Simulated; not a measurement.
NbN in space group P-6m2 (No. 187; Nb on 1f, N on 1c), a = b = 2.9350 Å, c = 2.8566 Å, α = β = 90.00°, γ = 120.00°.

Relaxed with PBEsol.

Task: Tabulate the valence density and the electron localisation function along the shortest Nb–N contact (2.22 Å), PBEsol in a plane-wave PAW code.

Result: 

```csv
distance from Nb (Å),density (e/Å³),ELF
0.22,4.98,0.33
0.33,5.22,0.57
0.44,4.84,0.72
0.55,3.90,0.77
0.66,2.75,0.73
0.78,1.74,0.59
0.89,1.05,0.37
1.00,0.69,0.21
1.11,0.56,0.20
1.22,0.58,0.34
1.33,0.70,0.59
1.44,0.95,0.76
1.55,1.34,0.82
1.66,1.93,0.80
1.77,2.66,0.70
1.88,3.27,0.50
1.99,3.55,0.23
```

The density is the valence pseudo-density with augmentation charge, so density and ELF within about 1 Å of a nucleus are not all-electron values.

The first step of the workflow began from a Materials Project structure, measured or hypothetical; the Crystallography Open Database files this formula in space group No. 187, but the cells were not matched. It is not the phase usual at ambient conditions (space group No. 225). The PBEsol relaxation kept the symmetry of its start; its stability against distortions is not shown here. The run is not spin-polarised.

Potentials: the later of the program's two PAW sets.
